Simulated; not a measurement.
## How much do the gradients of CsPbBr3 with Sr replacing Cs depend on the method?

Cell: a supercell of CsPbBr3 (cubic perovskite type, Pm-3m) built from an entry of the Crystallography Open Database (COD), with the ions relaxed around the defect (PBE).

Space group Im-3m (No. 229); a = 11.7400 Å.

| site | Wyckoff | site symmetry | x | y | z |
| --- | --- | --- | --- | --- | --- |
| Sr | 2a | m-3m | 0.0000 | 0.0000 | 0.0000 |
| Cs | 6b | 4/mm.m | 0.0000 | 0.0000 | 0.5000 |
| Pb | 8c | .-3m | 0.2500 | 0.2500 | 0.2500 |
| Br | 24h | m.m2 | 0.0000 | 0.2298 | 0.2298 |

One atom of each set is listed; the run and its k-mesh use a cell of 20 atoms with edges of 10.17, 10.17, 10.17 Å.

First run. Level of theory: DFT, PBE, plane waves and PAW, scalar-relativistic, 420 eV cutoff, Γ-centred 2×2×2 k-points, Fermi–Dirac smearing 0.01 eV, cell charge +1.

```json
{"site": "Sr", "V_zz (10²¹ V/m²)": "0.00", "η": "–"}
{"site": "Cs", "V_zz (10²¹ V/m²)": "-3.01", "η": "0.00"}
{"site": "Pb", "V_zz (10²¹ V/m²)": "-8.20", "η": "0.00"}
{"site": "Br", "V_zz (10²¹ V/m²)": "16.11", "η": "0.47"}
```

Second run. The same atoms and settings, except that the functional is r2SCAN and the cutoff is 500 eV.

Task: What does the second run give?

Result: 

| site | V_zz | η | change of V_zz |
| --- | --- | --- | --- |
| Sr | 0.00 | – | 0.00 |
| Cs | -3.02 | 0.00 | -0.01 |
| Pb | -8.00 | 0.00 | +0.20 |
| Br | 14.68 | 0.50 | -1.43 |

The largest change of V_zz is on Br, from 16.11 to 14.68. In per cent, |V_zz| changes by +1 on Cs, -2 on Pb, -9 on Br (all sites that start above 0.5).

The defect repeats with the cell of 20 atoms, so it feels its images: sites between two images don't show the values beside a lone defect, and zeros or small values of η there can come from the images' arrangement. Br carries a gradient in the pure host already, so the values there aren't the defect's effect alone. The relaxation keeps the site symmetry m-3m of the start, so the impurity can't leave its site; a start off the site could end lower. This high-symmetry form of CsPbBr3 is unstable when cold, to tilts of the octahedra. The symmetry of the cell holds that distortion back, wholly or in part, and it would change the field gradients, the more the larger the distortion. A uniform background compensates the cell's charge. Spin–orbit coupling is left out, which by the program's warning shifts gradients at and beside heavy atoms such as Pb by some per cent, and by up to a factor of two.

Time and hardware: of two timed runs behind this (inputs of 20 atoms), the shorter took 51 s of wall time and the longer 57 s, on one thread of Arm Neoverse V2. Launch command: `dft run input.yaml --threads 1 --pin off --max-ram 3072MiB --backend cpu --events-out ev --progress --plain --runs-dir out`. The machines were shared, so the times are rough. The program was a development build.
